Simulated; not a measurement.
MoP:
```cif
data_MoP
_chemical_formula_sum 'Mo1 P1'
_space_group_name_H-M_alt 'P 1'
_space_group_IT_number 1
_cell_length_a 3.23468
_cell_length_b 3.23468
_cell_length_c 3.18230
_cell_angle_alpha 90.000
_cell_angle_beta 90.000
_cell_angle_gamma 120.000
loop_
_space_group_symop_operation_xyz
  'x, y, z'
loop_
_atom_site_label
_atom_site_type_symbol
_atom_site_fract_x
_atom_site_fract_y
_atom_site_fract_z
_atom_site_occupancy
Mo1 Mo 0.00000 0.00000 0.00000 1
P1 P 0.66667 0.33333 0.50000 1
```

Relaxed with r²SCAN.

Q: Decompose the optical modes at the zone centre into irreducible representations, and say which are infrared and Raman allowed.

A: Point group -6m2: Γ_opt = A2'' + E'. Infrared: A2'', E'. Raman: E'.

Q: Assign frequencies (DFPT, DFT-r²SCAN with PAW potentials).

A: A2'' 396, E' 407 cm⁻¹.

Space group P-6m2. The cell was relaxed with r²SCAN under the symmetry of its start; of distortions, only those at the zone centre were tested. No spin polarisation was allowed. As this level gives no gap, phonon frequencies hold no LO–TO term and depend on the k-mesh and smearing (Fermi–Dirac, 0.1 eV here).

Potentials: the later of the program's two PAW sets.
